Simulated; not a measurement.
Polymorphs of SnS, each relaxed with LDA (plane waves, PAW):

A: Cmcm
a = 4.0037 Å, b = 11.1767 Å, c = 4.0039 Å, α = 90.00°, β = 90.00°, γ = 90.00°

```csv
atom,site,symmetry,x,y,z
Sn,4c,m2m,0.0000,0.1226,0.2500
S,4c,m2m,0.0000,0.3530,0.2500
```

B: Pnma
a = 10.987 Å, b = 3.953 Å, c = 4.187 Å, α = β = γ = 90.00°

```
atom  site  symmetry       x       y       z
----  ----  --------  ------  ------  ------
Sn      4c       .m.  0.1179  0.2500  0.1098
S       4c       .m.  0.3539  0.2500  0.0263
```

**Question.** Order them by energy per atom at 0 K (lowest first) at the level LDA.

**Answer.** B (+0 meV/atom), A (+9 meV/atom)

**Question.** Give each one's gap.

**Answer.** A no gap; B 0.51 eV.

Not the usual ambient phase: A. Weakly bound layers, chains or molecules computed without a dispersion correction, so cells and soft constants are ill determined: A; B. All cells were relaxed under the symmetry of their starts (and spin orders); stability against distortions was not tested throughout. Scalar-relativistic: spin–orbit coupling is off unless named, which matters more the heavier the elements.

Energies hold the estimated change up to a 700 eV cutoff; steps of a few meV lie near the error of the meshes.

Potentials: the later of the program's two PAW sets.
